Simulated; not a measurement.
An input:

Input:
```yaml
crystal:
  lattice:
    - [0.0, 8.5654813011, 6.8060066303]
    - [2.8503877646, 0.0, 6.8060066303]
    - [2.8503877646, 8.5654813011, 0.0]
  atoms:
    - { symbol: Y, position: [0.7549415723, 0.7549415723, 0.7450584277] }
    - { symbol: Y, position: [0.5049415723, 0.5049415723, 0.4950584277] }
    - { symbol: Y, position: [0.8152465383, 0.1800063577, 0.8479290304] }
    - { symbol: Y, position: [0.1800063577, 0.8152465383, 0.1568180736] }
    - { symbol: Y, position: [0.0931819264, 0.4020709696, 0.0699936423] }
    - { symbol: Y, position: [0.4020709696, 0.0931819264, 0.4347534617] }
    - { symbol: Ge, position: [0.9763419552, 0.7257710591, 0.8930968438] }
    - { symbol: Ge, position: [0.7257710591, 0.9763419552, 0.4047901419] }
    - { symbol: Ge, position: [0.8452098581, 0.3569031562, 0.5242289409] }
    - { symbol: Ge, position: [0.3569031562, 0.8452098581, 0.2736580448] }
    - { symbol: Ge, position: [0.832434311, 0.5030589281, 0.9939927673] }
    - { symbol: Ge, position: [0.5030589281, 0.832434311, 0.6705139936] }
    - { symbol: Ge, position: [0.5794860064, 0.2560072327, 0.7469410719] }
    - { symbol: Ge, position: [0.2560072327, 0.5794860064, 0.417565689] }
    - { symbol: Ge, position: [0.0540992783, 0.0540992783, 0.9459007217] }
    - { symbol: Ge, position: [0.3040992783, 0.3040992783, 0.1959007217] }
kpoints:
  mp_grid: { grid: [8, 8, 8] }
  band_path:
    path:
      - [[0.0, 0.0, 0.0], [0.5, 0.0, 0.5], [1.0, 0.5, 0.5], [0.5, 0.5, 0.0], [0.0, 0.0, 0.0], [0.0, 0.3215343394, 0.3215343394]]  # Γ-Y-T-Z-Γ-Σ_0
      - [[1.0, 0.6784656606, 0.6784656606], [1.0, 0.5, 0.5]]  # U_0-T
      - [[0.5, 0.0, 0.5], [0.5, 0.2661643613, 0.7661643613]]  # Y-C_0
      - [[0.5, 0.7338356387, 0.2338356387], [0.5, 0.5, 0.0]]  # A_0-Z
      - [[0.0, 0.0, 0.0], [0.5, 0.5, 0.5]]  # Γ-L
    npoints: 7
basis: { xc_grid: 2 }
hamiltonian:
  xc: pbesol
  pseudopotentials: { kind: paw }
scf:
  n_extra_bands: 32
  convergence: { dr2_threshold: 0.0000000001 }
  occupations: { method: gaussian, width: 0.05 }
checkpoint: { write: metal.run }
output:
  forces: true
  stress: true
  eigenvalues: true
  cutoff_correction: 700 eV
  dos:
    e_range: [-15.0, 12.0]
    de: 0.05
    nscf_kmesh: { grid: [13, 13, 13] }
    projected: { site_lists: { cell: [Ge, Y] } }
```

Task: How many symmetry operations and irreducible k-points will the run report?

Result: 4 operations, 95 of 512 k-points.

Task: With a cutoff of 420 eV, how many plane waves at Γ?

Result: 6507.

It took around 28 core-minutes (rough) on shared server cores.

Space group Fdd2. The first step of the workflow began from a Materials Project structure, measured or hypothetical; the Crystallography Open Database copy checked does not list it. Whether it is the stable phase at ambient conditions was not checked. The cell was relaxed with PBEsol under the symmetry of its start; its stability against distortions is not shown here. The run is not spin-polarised.

Potentials: the later of the program's two PAW sets.

The program is a plane-wave DFT code.
